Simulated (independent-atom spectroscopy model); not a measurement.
X-ray reflectivity of CaF₂ / LiNbO₃ / SiO₂

Simulated: specular X-ray reflectivity by Parratt recursion with Névot-Croce roughness and Henke factors; no beam divergence or background; θ is the grazing angle of incidence, not 2θ. Photon energy 10000 eV; layers from the top.

| layer | density (g/cm³) | thickness (nm) | roughness of its top (nm) |
| --- | --- | --- | --- |
| CaF₂ | 3.17 | 2.84 | 0.51 |
| LiNbO₃ | 4.34 | 33.4 | 0.74 |
| SiO₂ | 2.2 | substrate | 0.67 |

(θ (°), log₁₀ R): (0.070, -0.01), (0.090, -0.01), (0.110, -0.01), (0.130, -0.02), (0.150, -0.02), (0.170, -0.02), (0.190, -0.03), (0.210, -0.05), (0.230, -0.13), (0.250, -1.03), (0.270, -0.80), (0.290, -1.19), (0.310, -2.03), (0.330, -1.45), (0.350, -1.59), (0.370, -2.40), (0.390, -2.37), (0.410, -1.99), (0.430, -2.16), (0.450, -2.95), (0.470, -3.00), (0.490, -2.49), (0.510, -2.56), (0.530, -3.14), (0.550, -3.83), (0.570, -2.99), (0.590, -2.88), (0.610, -3.22), (0.630, -4.34), (0.650, -3.55), (0.670, -3.19), (0.690, -3.31), (0.710, -3.93), (0.730, -4.27), (0.750, -3.56), (0.770, -3.44), (0.790, -3.71), (0.810, -4.47), (0.830, -4.08), (0.850, -3.68)

The reflectivity stays below one half from 0.25° on. Away from its ends the grid shows 8 minima deeper than 0.02 in log₁₀ R, and log₁₀ R is -3.7 at 0.85°.
